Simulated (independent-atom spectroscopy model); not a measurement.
Calculated: specular X-ray reflectivity by Parratt recursion with Névot-Croce roughness and Henke factors; no beam divergence or background; θ is the grazing angle of incidence, not 2θ. Photon energy 8047.8 eV (λ = 1.5406 Å).

**Question.** A film of MgO lies on Al₂O₃ (density 3.95 g/cm³, roughness 0.7 nm). What thickness, density and surface roughness give this curve?

```
θ (°)  log₁₀ R
  0.1     0.00
 0.15    -0.01
  0.2    -0.01
 0.25    -0.02
  0.3    -1.06
 0.35    -2.04
  0.4    -1.92
 0.45    -1.95
  0.5    -2.09
 0.55    -2.31
  0.6    -2.60
 0.65    -2.95
  0.7    -3.31
 0.75    -3.48
  0.8    -3.45
 0.85    -3.42
  0.9    -3.44
 0.95    -3.54
    1    -3.71
 1.05    -3.94
  1.1    -4.22
 1.15    -4.46
  1.2    -4.55
 1.25    -4.52
  1.3    -4.49
 1.35    -4.52
  1.4    -4.61
 1.45    -4.76
  1.5    -4.97
 1.55    -5.21
  1.6    -5.41
 1.65    -5.50
  1.7    -5.49
 1.75    -5.48
  1.8    -5.51
 1.85    -5.60
  1.9    -5.75
 1.95    -5.95
    2    -6.16
 2.05    -6.35
  2.1    -6.44
 2.15    -6.46
  2.2    -6.48
 2.25    -6.53
  2.3    -6.62
 2.35    -6.77
  2.4    -6.95
 2.45    -7.15
  2.5    -7.32
 2.55    -7.43
  2.6    -7.49
 2.65    -7.53
  2.7    -7.60
 2.75    -7.71
  2.8    -7.85
 2.85    -8.03
  2.9    -8.21
 2.95    -8.38
    3    -8.51
 3.05    -8.59
```

**Answer.** The curve was made with thickness 9.68 nm, density 3.06 g/cm³ and roughness 0.61 nm. In a fit the fringe spacing fixes the thickness, the fringe contrast the density (the film is lighter than the substrate, whose critical angle can dominate), and the decay at high angle the roughness. Three successive clear minima on this grid, from 0.35° to 1.2°, give λ/(2Δsin θ) ≈ 10 nm without a refraction correction.
